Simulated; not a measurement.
MgCdS2 as one 4-atom ordering (P3m1) on the wurtzite lattice, relaxed with r2SCAN: 3 runs in a plane-wave code, each a calculation of independent-particle optics. Space group P3m1 (No. 156), trigonal; a = 4.093 Å, c = 6.626 Å in the conventional setting, 24.04 Å³ an atom. Around Mg lie 4 S at 2.45–2.47 Å; around Cd lie 4 S at 2.53–2.55 Å; around S lie 1 Mg at 2.45 Å and 3 Cd at 2.53 Å; around S lie 3 Mg at 2.47 Å and 1 Cd at 2.55 Å. (Calculated; spin-unpolarised; the phase may be known or hypothetical.)

```yaml
crystal:
  lattice:
    - [4.09336, 0.00000, 0.00000]
    - [-2.04668, 3.54495, 0.00000]
    - [0.00000, 0.00000, 6.62611]
  atoms:
    - { symbol: Mg, position: [0.33333, 0.66667, 0.99568] }
    - { symbol: Cd, position: [0.66667, 0.33333, 0.50190] }
    - { symbol: S, position: [0.33333, 0.66667, 0.36607] }
    - { symbol: S, position: [0.66667, 0.33333, 0.88635] }
```

On meshes this coarse, single peaks can be features of the mesh. No local fields, no excitons; the zone sum runs over the cells of the mesh, and ε∞ includes the bands left out of the spectrum. Up to four peaks are listed, those above 15 % of the tallest and inside the complete range; the four can differ from row to row.

```
functional  k mesh  broadening (eV)    scissors (eV)  range (eV)  direct gap on the mesh before scissors (eV)  ε∞ xx  ε∞ yy  ε∞ zz  complete up to (eV)  tallest peaks of mean ε₂ (eV)
       PBE   6×6×4              0.1             0.00        0–14                                         1.98   5.29   5.29   5.38                 14.0            4.70 6.15 7.30 7.75
    r2SCAN   6×6×4              0.1             0.00        0–14                                         2.49   4.72   4.72   4.80                 14.0            6.75 7.85 8.25 8.55
       PBE   6×6×4              0.1  1.04 (to HSE06)        0–14                                         1.98   4.65   4.65   4.73                 14.0            5.70 7.20 8.30 8.75
```

Spin-orbit coupling is left out.

Run times: 3 timed runs behind this (inputs of 4 atoms) took 49 to 69 s of wall time each, on 4 threads of Arm Neoverse V2. Launch command: `dft run input.yaml --threads 4 --pin off --max-ram 3686MiB --backend cpu --events-out ev --progress --plain --runs-dir out`. The hosts were shared with other jobs. The program was a development build.
